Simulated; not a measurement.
SrTiO3:
Space group I4/mcm (No. 140); a = b = 5.488 Å, c = 7.809 Å, α = β = γ = 90.00°

```tsv
atom	site	symmetry	x	y	z
Sr	4b	-42m	0.0000	0.5000	0.2500
Ti	4c	4/m..	0.0000	0.0000	0.0000
O	8h	m.2m	0.2254	0.2746	0.0000
O	4a	422	0.0000	0.0000	0.2500
```
(The calculation used a cell of 10 atoms; values per cell refer to that cell.)

Relaxed with PBEsol.

Which orbitals make up the states near the band edges in plane-wave PAW PBEsol?

Top 1 eV of the valence band: O 2p 95 %. Bottom 1 eV of the conduction band: Ti 3d 88 %, O 2p 10 %. Projections are on Löwdin-orthogonalised atomic valence shells; empty p or d shells of many metals are not among them.

Tabulate the density of states.

States/eV per cell of 10 atoms, in 0.25 eV bins, energy from the valence-band maximum.

| E (eV) | total | O 2p | Ti 3d | O 2s |
|---|---|---|---|---|
| -7.85 | 0.00 | 0.00 | 0.00 | 0.00 |
| -7.60 | 0.00 | 0.00 | 0.00 | 0.00 |
| -7.35 | 0.00 | 0.00 | 0.00 | 0.00 |
| -7.10 | 0.00 | 0.00 | 0.00 | 0.00 |
| -6.85 | 0.00 | 0.00 | 0.00 | 0.00 |
| -6.60 | 0.00 | 0.00 | 0.00 | 0.00 |
| -6.35 | 0.00 | 0.00 | 0.00 | 0.00 |
| -6.10 | 0.00 | 0.00 | 0.00 | 0.00 |
| -5.85 | 0.00 | 0.00 | 0.00 | 0.00 |
| -5.60 | 0.00 | 0.00 | 0.00 | 0.00 |
| -5.35 | 0.00 | 0.00 | 0.00 | 0.00 |
| -5.10 | 0.00 | 0.00 | 0.00 | 0.00 |
| -4.85 | 0.00 | 0.00 | 0.00 | 0.00 |
| -4.60 | 0.53 | 0.38 | 0.10 | 0.00 |
| -4.35 | 8.89 | 6.45 | 1.56 | 0.03 |
| -4.10 | 8.44 | 5.93 | 1.92 | 0.03 |
| -3.85 | 8.69 | 6.14 | 2.01 | 0.05 |
| -3.60 | 7.20 | 5.24 | 1.52 | 0.05 |
| -3.35 | 8.61 | 6.44 | 1.66 | 0.06 |
| -3.10 | 11.41 | 8.95 | 1.81 | 0.07 |
| -2.85 | 17.01 | 14.24 | 1.83 | 0.05 |
| -2.60 | 5.71 | 4.48 | 0.94 | 0.03 |
| -2.35 | 4.00 | 3.20 | 0.60 | 0.03 |
| -2.10 | 3.92 | 3.25 | 0.45 | 0.03 |
| -1.85 | 5.87 | 5.10 | 0.37 | 0.07 |
| -1.60 | 5.38 | 4.78 | 0.26 | 0.06 |
| -1.35 | 7.83 | 7.14 | 0.32 | 0.06 |
| -1.10 | 11.21 | 10.30 | 0.46 | 0.07 |
| -0.85 | 11.78 | 10.94 | 0.43 | 0.07 |
| -0.60 | 8.22 | 7.80 | 0.18 | 0.03 |
| -0.35 | 5.97 | 5.79 | 0.05 | 0.01 |
| -0.10 | 3.32 | 3.25 | 0.01 | 0.00 |
| 0.15 | 0.00 | 0.00 | 0.00 | 0.00 |
| 0.40 | 0.00 | 0.00 | 0.00 | 0.00 |
| 0.65 | 0.00 | 0.00 | 0.00 | 0.00 |
| 0.90 | 0.00 | 0.00 | 0.00 | 0.00 |
| 1.15 | 0.00 | 0.00 | 0.00 | 0.00 |
| 1.40 | 0.00 | 0.00 | 0.00 | 0.00 |
| 1.65 | 0.00 | 0.00 | 0.00 | 0.00 |
| 1.90 | 0.03 | 0.00 | 0.02 | 0.00 |
| 2.15 | 1.42 | 0.05 | 1.34 | 0.00 |
| 2.40 | 2.17 | 0.17 | 1.96 | 0.00 |
| 2.65 | 2.63 | 0.30 | 2.28 | 0.00 |
| 2.90 | 3.42 | 0.48 | 2.85 | 0.00 |
| 3.15 | 3.66 | 0.59 | 2.95 | 0.01 |
| 3.40 | 5.55 | 1.01 | 4.36 | 0.01 |
| 3.65 | 7.54 | 1.49 | 5.75 | 0.01 |
| 3.90 | 11.65 | 2.39 | 8.72 | 0.02 |
| 4.15 | 7.38 | 1.40 | 5.41 | 0.05 |
| 4.40 | 2.46 | 0.50 | 1.76 | 0.01 |
| 4.65 | 0.83 | 0.06 | 0.65 | 0.08 |
| 4.90 | 2.14 | 0.17 | 1.64 | 0.23 |
| 5.15 | 2.45 | 0.23 | 1.83 | 0.27 |
| 5.40 | 2.87 | 0.31 | 2.10 | 0.31 |
| 5.65 | 2.69 | 0.34 | 1.82 | 0.27 |
| 5.90 | 2.29 | 0.32 | 1.35 | 0.19 |
| 6.15 | 2.64 | 0.39 | 1.37 | 0.18 |
| 6.40 | 2.59 | 0.37 | 1.11 | 0.15 |
| 6.65 | 3.04 | 0.41 | 1.13 | 0.18 |

The workflow started from a Materials Project entry (that database holds measured and hypothetical structures alike); the Crystallography Open Database files this formula in space group No. 140, but the cells were not matched. It is not the phase usual at ambient conditions (space group No. 221). The PBEsol relaxation kept the symmetry of its start. At this level the phase is dynamically unstable (imaginary phonons). No spin polarisation was allowed. Spin–orbit coupling is left out wherever it is not named.

Potentials: the earlier of the program's two PAW sets. The files were generated under PBE; for other functionals the program regenerates the frozen cores, and for LDA and PBEsol the local potential too.
